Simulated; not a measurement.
# AuCu3-type PaZn₃

Computed with an electronic-structure code (plane waves, PAW, 420 eV cutoff): PBEsol, scalar-relativistic, collinear spin, Γ-centred 8×8×8 mesh, 0.05 eV Gaussian smearing; PAW files: the program's generated set soft_2.

```
Pa Zn
1.0
     4.21673    0.00000    0.00000
     0.00000    4.21673    0.00000
     0.00000    0.00000    4.21673
Pa Zn
1 3
Direct
  0.00000 0.00000 0.00000
  0.00000 0.50000 0.50000
  0.50000 0.50000 0.00000
  0.50000 0.00000 0.50000
```

The start was a prototype's sites filled with these elements, not a measured cell.

Magnetic state: ferromagnetic, site spin moments Pa 0.38 μB.

Cell and atoms are those of this level's equilibrium.

The cell has space group Pm-3m (read at 0.01 Å). In it the stress is 0.00, 0.00, 0.00, 0.00, 0.00, 0.00 GPa and the largest force component 0.000 eV/Å. Each change below starts from this cell, without further relaxation. Stress is in GPa, positive in compression, in the order xx, yy, zz, yz, xz, xy; energies are counted from the cell above and are free energies with the smearing's entropy, which match forces and stress in a metal.

What happens when atom 1 (Pa) is moved by 0.05 Å along y?

The energy changes by 10.4 meV per cell, and the force on it along the shift is -0.418 eV/Å (−F/u = 8.36 eV/Å²). Stress: 0.07, 0.04, 0.07, 0.00, 0.00, 0.00.
```
atom  Fx (eV/Å)      Fy     Fz
 Pa1      0.000  -0.418  0.000
 Zn2      0.000   0.209  0.000
 Zn3      0.000   0.209  0.000
 Zn4      0.000   0.000  0.000
```
In a harmonic crystal the energy would rise by −½F·u = ½ × 8.36 × 0.05² eV = 10.5 meV, which matches.

What stress follows from an engineering strain of -2 % in yz, atoms carried along?

0.01, 0.04, 0.04, 1.00, 0.00, 0.00 GPa; the energy changes by 4.7 meV per cell.
The change of the stress over the strain gives a clamped-atom stiffness of about 50 GPa for this component.
In a harmonic crystal the energy would rise by V(½Cε² − σ₀ε), with σ₀ the stress of the unstrained cell, = 4.7 meV, which matches.

Spin–orbit coupling, which matters for such heavy elements, is left out. The run wasn't fully tested for a lower electronic state. Site moments are of spin, integrated over atomic spheres. Only parallel moments were tried, so the real magnetic order may be another.

Timing: 3 timed runs behind this (inputs of 4 atoms) needed 20 to 36 s of wall time each, on 4 threads (processor not recorded). The program was a development build.
